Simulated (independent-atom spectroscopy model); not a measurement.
Tl₂S₅: calculated X-ray and electron spectroscopy data

Density 4.967 g/cm³ (from a DFT-relaxed cell); formula mass 569 g/mol; mass fractions Tl 71.8 %, S 28.2 %.

**Microprobe k-ratios.** k-ratios are calculated against notional pure-element standards by Monte Carlo with 8000 tracks; absorption is included, secondary fluorescence is not, and H to Be give no line.

Beam 15 keV at normal incidence, take-off angle 40°.

| line | mass share (%) | k-ratio | k / mass fraction | escaping fraction | mean depth (nm) |
| --- | --- | --- | --- | --- | --- |
| Tl Mα | 71.8 | 0.659 | 0.92 | 0.82 | 350 |
| S Kα | 28.2 | 0.313 | 1.11 | 0.83 | 350 |

**Electron backscattering and penetration.** Monte Carlo simulation with 6000 electron tracks, free-atom Dirac elastic cross sections and the Joy-Luo stopping power; no straggling, secondaries or channelling.

Beam tilt 45° from the normal.

| beam (keV) | backscatter coefficient | mean exit energy / beam energy | depth holding 99 % of tracks (nm) | median deposition depth (nm) | radius holding 90 % of exits (nm) |
| --- | --- | --- | --- | --- | --- |
| 2 | 0.45 | 0.70 | 60 | 15 | 33 |
| 3 | 0.45 | 0.72 | 110 | 27 | 59 |
| 30 | 0.51 | 0.79 | 3400 | 950 | 2000 |

Timing: of two timed runs behind this (inputs of 28 atoms), the shorter took 0.59 s of wall time and the longer 0.97 s, on one thread of Intel Xeon at 2.6 GHz (Ice Lake). The hosts were shared, so the times are rough.
